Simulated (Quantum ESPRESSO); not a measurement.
**Band energies of GeS2**

```
GeS2
1.0
    3.48827     0.00000     0.00000
    0.00000     3.48827     0.00000
    0.00000     0.00000    10.82600
S Ge
4 2
Direct
  0.00000   0.50000   0.86849
  0.00000   0.50000   0.36849
  0.50000   0.00000   0.63151
  0.50000   0.00000   0.13151
  0.00000   0.00000   0.50000
  0.50000   0.50000   0.00000
```

PBEsol (pw.x of Quantum ESPRESSO, ONCV potentials, with spin-orbit coupling); path ΓXMΓZRAZ,XR,MA; energies in eV from the valence-band maximum.

| k (1/Å) | point | band 52 | band 53 | band 54 | band 55 | band 56 | band 57 | band 58 | band 59 |
|---|---|---|---|---|---|---|---|---|---|
| 0.00 | Γ | -0.16 | 0.94 | 0.94 | 1.69 | 1.69 | 2.07 | 2.07 | 2.09 |
| 0.23 |  | -0.15 | 1.41 | 1.41 | 1.93 | 1.93 | 2.78 | 2.78 | 2.92 |
| 0.68 |  | 0.00 | 1.59 | 1.59 | 1.73 | 1.73 | 4.07 | 4.07 | 4.19 |
| 0.90 | X | -0.05 | 1.52 | 1.52 | 1.52 | 1.52 | 4.29 | 4.29 | 4.29 |
| 1.26 |  | -0.96 | 2.35 | 2.35 | 2.38 | 2.38 | 3.86 | 3.86 | 3.87 |
| 1.62 |  | -1.76 | 1.83 | 1.83 | 1.83 | 1.83 | 2.62 | 2.62 | 2.63 |
| 1.80 | M | -1.87 | 1.74 | 1.74 | 1.74 | 1.74 | 2.33 | 2.33 | 2.33 |
| 2.17 |  | -1.23 | 1.76 | 1.76 | 2.47 | 2.47 | 3.18 | 3.18 | 3.53 |
| 2.53 |  | -0.62 | 2.40 | 2.40 | 3.22 | 3.22 | 4.14 | 4.14 | 4.56 |
| 2.71 |  | -0.46 | 2.46 | 2.46 | 2.63 | 2.63 | 3.32 | 3.32 | 3.69 |
| 3.07 | Γ | -0.16 | 0.94 | 0.94 | 1.69 | 1.69 | 2.07 | 2.07 | 2.09 |
| 3.07 | Z | -0.29 | 1.64 | 1.64 | 1.64 | 1.64 | 1.90 | 1.90 | 1.90 |
| 3.25 |  | -0.25 | 1.58 | 1.58 | 1.88 | 1.88 | 2.42 | 2.42 | 2.53 |
| 3.44 |  | -0.16 | 1.40 | 1.40 | 2.01 | 2.01 | 3.61 | 3.61 | 3.81 |
| 3.80 |  | 0.00 | 1.42 | 1.42 | 2.04 | 2.04 | 3.97 | 3.97 | 4.43 |
| 3.98 | R | -0.05 | 1.74 | 1.74 | 1.74 | 1.74 | 4.28 | 4.28 | 4.28 |
| 4.28 |  | -0.72 | 2.30 | 2.30 | 2.33 | 2.33 | 3.82 | 3.82 | 3.84 |
| 4.58 |  | -1.56 | 1.87 | 1.87 | 1.88 | 1.88 | 3.28 | 3.28 | 3.29 |
| 4.73 |  | -1.84 | 1.85 | 1.85 | 1.85 | 1.85 | 3.09 | 3.09 | 3.10 |
| 4.88 | A | -1.97 | 1.91 | 1.91 | 1.91 | 1.91 | 3.01 | 3.01 | 3.01 |
| 5.02 |  | -1.85 | 1.86 | 1.86 | 1.86 | 1.86 | 3.13 | 3.13 | 3.14 |
| 5.30 |  | -1.38 | 2.15 | 2.15 | 2.17 | 2.17 | 3.80 | 3.80 | 3.81 |
| 5.44 |  | -1.12 | 2.56 | 2.56 | 2.59 | 2.59 | 4.03 | 4.03 | 4.05 |
| 5.73 |  | -0.58 | 2.65 | 2.65 | 2.68 | 2.68 | 3.92 | 3.92 | 3.95 |
| 6.01 |  | -0.31 | 1.81 | 1.81 | 1.83 | 1.83 | 2.16 | 2.16 | 2.18 |
| 6.15 | Z | -0.29 | 1.64 | 1.64 | 1.64 | 1.64 | 1.90 | 1.90 | 1.90 |
| 6.15 | X | -0.05 | 1.52 | 1.52 | 1.52 | 1.52 | 4.29 | 4.29 | 4.29 |
| 6.44 | R | -0.05 | 1.74 | 1.74 | 1.74 | 1.74 | 4.28 | 4.28 | 4.28 |
| 6.44 | M | -1.87 | 1.74 | 1.74 | 1.74 | 1.74 | 2.33 | 2.33 | 2.33 |
| 6.73 | A | -1.97 | 1.91 | 1.91 | 1.91 | 1.91 | 3.01 | 3.01 | 3.01 |

The PBEsol gap is indirect, 0.94 eV, from 80 % of the way from Z to R to Γ; the smallest direct gap is 1.11 eV.

Geometry relaxed with PBE+D3(BJ).

The structure is a Materials Project entry; no match was found in the copy of COD used, and its stability was not checked.
